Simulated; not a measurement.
A starting guess for Lu:

```xyz
2
Lattice="3.5100 0.0000 0.0000 -1.7550 3.0397 0.0000 0.0000 0.0000 5.5633" Properties=species:S:1:pos:R:3 pbc="T T T"
Lu     0.0000     2.0265     4.1725
Lu     1.7550     1.0132     1.3908
```

Question: What pressure does the unnamed program at the PBE level (PAW) find here?

Answer: -0.9 GPa.

Question: Cell and atoms are relaxed under the start's symmetry. What changes?

Answer: The volume shrinks by 2.1 % and the energy changes by -3 meV/atom; space group P6_3/mmc. Structure at the end of this relaxation, on an 11×11×6 k-mesh:
```xyz
2
Lattice="3.5033 0.0000 0.0000 -1.7517 3.0340 0.0000 0.0000 0.0000 5.4674" Properties=species:S:1:pos:R:3 pbc="T T T"
Lu     0.0000     2.0226     4.1005
Lu     1.7517     1.0113     1.3668
```

The PBE relaxation kept the symmetry of its start. Spin–orbit coupling is left out wherever it is not named.

Potentials: the earlier of the program's two PAW sets.
